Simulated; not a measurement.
One stationary structure of CdTe. Level of theory: PBEsol (plane waves to 420 eV, PAW, scalar-relativistic).

```xyz
2
Lattice="0.0000 2.9995 2.9995 2.9995 0.0000 2.9995 2.9995 2.9995 0.0000" Properties=species:S:1:pos:R:3 pbc="T T T"
Cd     2.9995     2.9995     2.9995
Te     0.0000     0.0000     0.0000
```

Question: Find the space group and the Wyckoff positions (tolerance 0.01 Å).

Answer: Space group Fm-3m (No. 225); a = 5.999 Å, b = 5.999 Å, c = 5.999 Å, α = 90.00°, β = 90.00°, γ = 90.00°

| atom | site | symmetry | x | y | z |
|---|---|---|---|---|---|
| Cd | 4b | m-3m | 0.5000 | 0.5000 | 0.5000 |
| Te | 4a | m-3m | 0.0000 | 0.0000 | 0.0000 |

This is the rock salt type.

Question: Give the shortest distances between elements (the closest pairs, up to four, under 3.6 Å).

Answer: Cd–Te 3.00 Å.

- Volume per atom: 26.99 Å³
- Band gap: no gap (metallic)
- Density of states at the Fermi level: about 0.49 states/eV/atom (0.05 eV Fermi–Dirac broadening, 13×13×13 k-mesh)

No spin polarisation in the result.

The run could not lose the symmetry of its start; a randomly shaken copy of 4 atoms returns to this structure.

All atoms sit on sites fixed by symmetry, so only the cell could relax.

The first start was generated by a random draw of sites in a space group. A measured structure of CdTe has the same space group, Fm-3m (No. 225); the sites were not compared with it. Another known form has space group No. 216.
